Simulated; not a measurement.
Clean, relaxed (001) surface of LaBr2, space group P6_3/mmc (No. 194) (top face towards +c; held atoms: 1, 2, 3, 4, 5, 6):

```xyz
12
Lattice="4.0809 0.0000 0.0000 -2.0405 3.5342 0.0000 0.0000 0.0000 41.3158" Properties=species:S:1:pos:R:3 pbc="T T T"
Br    0.0000    2.3561    8.5000
La    2.0405    1.1781   10.4103
Br    0.0000    2.3561   12.3206
Br    2.0405    1.1781   15.3317
La    0.0000    2.3561   17.2420
Br    2.0405    1.1781   19.1523
Br    0.0000    2.3561   22.1635
La    2.0405    1.1781   24.0743
Br    0.0000    2.3561   25.9849
Br    2.0405    1.1781   28.9976
La    0.0000    2.3561   30.9072
Br    2.0405    1.1781   32.8330
```

All numbers below come from DFT PBE+D3(BJ), scalar-relativistic, plane waves, PAW. Settings: cutoff 420 eV, Γ-centred mesh 9×9×1 on the computed 12-atom cell, Gaussian smearing of 0.10 eV; no spin polarisation. A dipole correction removes the field between periodic images along c.

Li (atom) is put at the top (Br) at (0.67, 0.33) site, one adsorbate per 14.4 Å², and relaxed. E_ads counts from the clean slab and the free adsorbate (spin-polarised where it has unpaired electrons); negative means bound. Heights count from the highest slab atom after relaxation. Bonded neighbours lie within 1.25 times the sum of covalent radii. With the adsorbate the cell is lengthened along c to keep the vacuum.

Q: How strongly does it bind, and where does its anchoring atom end?

A: -1.14 eV; at (0.67, 0.33), 1 bonded neighbour.

Q: How high does its anchoring atom sit over the highest slab atom, and what is the shortest contact with the surface?

A: 2.53 Å; Li–Br 2.53 Å.

Q: The clean face has a work function of 4.04 eV. How does the adsorbate change it?

A: By -0.51 eV.

Another start, the hollow (Br-Br-Br) at (0.00, 0.00) site, ends 0.33 eV lower.

Each end is the local minimum or symmetric point that its start leads to. On a slab this thin, differences under about 0.1 eV aren't settled.

The adsorbed runs have no spin polarisation, so weakly bound open-shell ends lie too high.

Spin-orbit coupling is left out, which matters for the bands of heavy elements. Spin polarisation was left out, and a magnetic state may lie lower. The MoS2 structure is a prototype's; whether LaBr2 takes it wasn't checked.

For this end the change of work function follows from the dipole (Helmholtz): Δφ = −(e/ε0)·Δp/A = −180.95 V·Å × (+0.041 e·Å) / 14.4 Å² = -0.52 eV, against -0.51 eV computed; strictly the dipole sets the difference between the two faces. The added dipole points out of the slab (positive end outward), which lowers the work function.

Wall-clock times, where recorded: PBE+D3(BJ) cell relaxation (6 atoms), 31 s; PBE+D3(BJ) relaxation (3 runs, 12 to 13 atoms), 75 s to 4 min each. They ran on 4 threads of Arm Neoverse V1. Launch command: `dft run input.yaml --threads 4 --pin off --max-ram 10240MiB --backend cpu --events-out ev --progress --plain --runs-dir out`. This isn't a like-for-like benchmark. The hosts were shared, and the program was a development build.
